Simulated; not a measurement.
The relaxed structure here is a generated cell of Si2W: the first start was made by a random draw of sites in a space group, and the end was not matched to a known phase here, so it may be hypothetical. Known forms of Si2W include space group No. 139.

The end point of a relaxation of Si2W. Level of theory: PBE (plane waves to 420 eV, PAW, scalar-relativistic).

```xyz
6
Lattice="2.7049 -4.3799 0.0000 2.7049 4.3799 0.0000 -2.6753 0.0000 4.3714" Properties=species:S:1:pos:R:3 pbc="T T T"
Si     2.7049     0.0000     0.0000
Si     1.3525    -2.1900     0.0000
Si     1.3525     2.1900     0.0000
Si    -1.3377     0.0000     2.1857
W      0.0148     2.1900     2.1857
W      0.0148    -2.1900     2.1857
```

Determine the symmetry and give the standard cell with its independent sites.

Space group C2/m (No. 12); a = 5.4098 Å, b = 8.7598 Å, c = 5.1251 Å, α = γ = 90.00°, β = 121.47°

```
atom  site  symmetry       x       y       z
----  ----  --------  ------  ------  ------
Si      2b       2/m  0.0000  0.5000  0.0000
Si      4e        -1  0.2500  0.2500  0.0000
Si      2c       2/m  0.5000  0.5000  0.5000
W       4f        -1  0.2500  0.2500  0.5000
```

Give the shortest distances between elements (the closest pairs, up to four, under 3.6 Å).

Si–W 2.56 Å; Si–Si 2.57 Å; W–W 2.70 Å.

* **Volume per atom**: 17.26 Å³
* **Band gap**: zero (metallic)
* **Density of states at the Fermi level**: about 0.67 states/eV/atom (0.05 eV Fermi–Dirac broadening, 11×11×11 k-mesh)

No spin polarisation in the result.

The run could not lose the symmetry of its start: the end is stationary, and may be a saddle point rather than a minimum.

All atoms sit on sites fixed by symmetry, so only the cell could relax.
